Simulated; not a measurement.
Problem. Each is relaxed and computed with r²SCAN (plane waves, PAW). Which is the only metal?
A. La2O3, La2O3 or Ni2Al3 type
B. LaSiPt, I4_1md (La on 4a, Si on 4a, Pt on 4a)
C. KLaGeS4, P2_1 (Pearson symbol mP14)
D. SiO2, P4_2/nmc (Si on 2a, O on 4d)

Solution. B, LaSiPt, I4_1md (La on 4a, Si on 4a, Pt on 4a). LaSiPt: metal; SiO2: gap 5.93 eV (indirect); La2O3: gap 4.23 eV (indirect); KLaGeS4: gap 2.84 eV (indirect). Constructed cells (a structure type filled with these elements, in neither database checked): SiO2, P4_2/nmc (Si on 2a, O on 4d). Not the usual ambient phase: SiO2, P4_2/nmc (Si on 2a, O on 4d). Standing as an ambient phase not checked: LaSiPt, I4_1md (La on 4a, Si on 4a, Pt on 4a); KLaGeS4, P2_1 (Pearson symbol mP14). Perhaps ordered models of mixed-site phases: LaSiPt, I4_1md (La on 4a, Si on 4a, Pt on 4a). All cells were relaxed under the symmetry of their starts (and spin orders); stability against distortions was not tested throughout. Rows with no word on spin ran without spin polarisation. Scalar-relativistic: spin–orbit coupling is off unless named, which matters more the heavier the elements.

Potentials: the later of the program's two PAW sets.
